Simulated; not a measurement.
Ba₂ThS₆: a ladder of calculations

Cell of run 1: a refined structure from the COD.

Space group P4_2/nmc:1 (No. 137); a = 5.4810, c = 15.9860 Å.

| site | Wyckoff | site symmetry | x | y | z |
| --- | --- | --- | --- | --- | --- |
| Ba | 4c | 2mm. | 0.0000 | 0.0000 | 0.8629 |
| Th | 2b | -4m2 | 0.0000 | 0.0000 | 0.5000 |
| S7 | 8g | .m. | 0.5000 | 0.3086 | 0.8316 |
| S15 | 4d | 2mm. | 0.5000 | 0.0000 | 0.0276 |

One atom of each set is listed.

Relaxed positions (PBE, cell held):

Ba (0.0000, 0.0000, 0.8633)
Th (0.0000, 0.0000, 0.5000)
S7 (0.5000, 0.3085, 0.8316)
S15 (0.5000, 0.0000, 0.0262)

All runs are DFT with the program (plane waves and PAW, scalar-relativistic unless spin–orbit coupling is named, Γ-centred meshes, Fermi–Dirac smearing where given) in this cell.

Run 1: PBE, atoms as given; 420 eV, 6×6×2 k-points, smearing 0.05 eV.
Run 2: PBE, atoms relaxed; 420 eV, 6×6×2 k-points, smearing 0.05 eV.
Run 3: r2SCAN, at the relaxed atoms; 500 eV, 6×6×2 k-points, smearing 0.05 eV.
Run 4: PBE with spin–orbit coupling, at the relaxed atoms; 420 eV, 6×6×2 k-points, smearing 0.05 eV.

```tsv
run	Ba V_zz (η)	Th V_zz (η)	S7 V_zz (η)	S15 V_zz (η)
1	5.46 (0.70)	9.65 (0.00)	26.4 (0.18)	3.19 (0.04)
2	?	?	?	?
3	5.73 (0.65)	9.28 (0.00)	26.9 (0.18)	3.13 (0.17)
4	5.49 (0.62)	11.04 (0.00)	26.4 (0.18)	3.24 (0.09)
```

V_zz in 10²¹ V/m².

**Question.** Estimate the row of run 2.

**Answer.** Ba: 5.46 (0.62); Th: 10.18 (0.00); S7: 26.4 (0.18); S15: 3.28 (0.02). It lies nearest to run 1, from whose tensors on these sites it differs by 0.53 at most (largest principal value of the difference, on Th). Taken one at a time, the functional (r2SCAN with its higher cutoff) moves the tensors on these sites by up to 0.90 (largest principal value of the change, on Th), spin–orbit coupling by 0.85 (Th), the positions of the atoms (as given or relaxed) by 0.53 (Th).

Timing: 4 timed runs behind this (inputs of 18 atoms) took 69 s to 15 min of wall time each, on one thread of Arm Neoverse V2. Launch command: `dft run input.yaml --threads 1 --pin off --max-ram 3072MiB --backend cpu --events-out ev --progress --plain --runs-dir out`. The hosts were shared, so the times are rough. The program was a development build.
